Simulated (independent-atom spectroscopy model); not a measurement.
## X-ray fluorescence of DyPO₄

Material: DyPO₄, density 5.94 g/cm³ (from a cell in the Crystallography Open Database). Calculated with the Sherman equation for a thick sample under monochromatic light: primary fluorescence only, ideal detector. Only a fixed set of main lines is modelled (Kα, Kβ; from Sc Lℓ, Lη, Lα, Lβ1-4,6,15, Lγ1-3; from Gd Mα and Mβ, which are rough), and Siegbahn partners within 80 eV are merged at their weighted mean. Lines under 1 keV or 0.3 % are left out.

Conditions: 15 keV photons, incidence 60°, take-off 40° from the surface.

```
energy (keV)  assignment  relative intensity  depth (μm)
       1.291    Dy Mα1,2                0.71        0.63
       5.743       Dy Lℓ                 3.3         4.2
       6.491    Dy Lα1,2               100.0         5.4
       6.534       Dy Lη                 1.7         5.4
       7.204      Dy Lβ4                13.6         6.5
       7.248      Dy Lβ1                74.7         6.6
       7.370      Dy Lβ3                19.7         6.8
       7.374      Dy Lβ6                 1.3         6.8
       7.636   Dy Lβ2,15                22.8         7.3
       8.426      Dy Lγ1                 9.0         4.5
       8.737    Dy Lγ2,3                 4.7         3.9
```

The depth is the 1/e sampling depth of each line in this geometry.

No peak is listed for P, O: its lines are not excited, lie outside the range or fall under the cut.
